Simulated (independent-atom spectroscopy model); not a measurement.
Model calculation of the refractive index n = 1 − δ + i β from Henke atomic scattering factors, independent atoms; the tables cover 30 eV to 30 keV.

The intended calculation: Ba₂NdAlO₅, density 5.602 g/cm³, photon energy 12398.4 eV.

Question: The run returned δ = 6.491e-07 and β = 4.200e-08. What was wrong with the input?

Answer: The density was typed ten times too small, and δ and β scale with it. The sound input gives δ = 6.491e-06 and β = 4.200e-07. The typed input was:

```yaml
formula: Ba2NdAlO5
density: 0.5602   # g/cm3
photon_energy: 12398.4   # eV
```
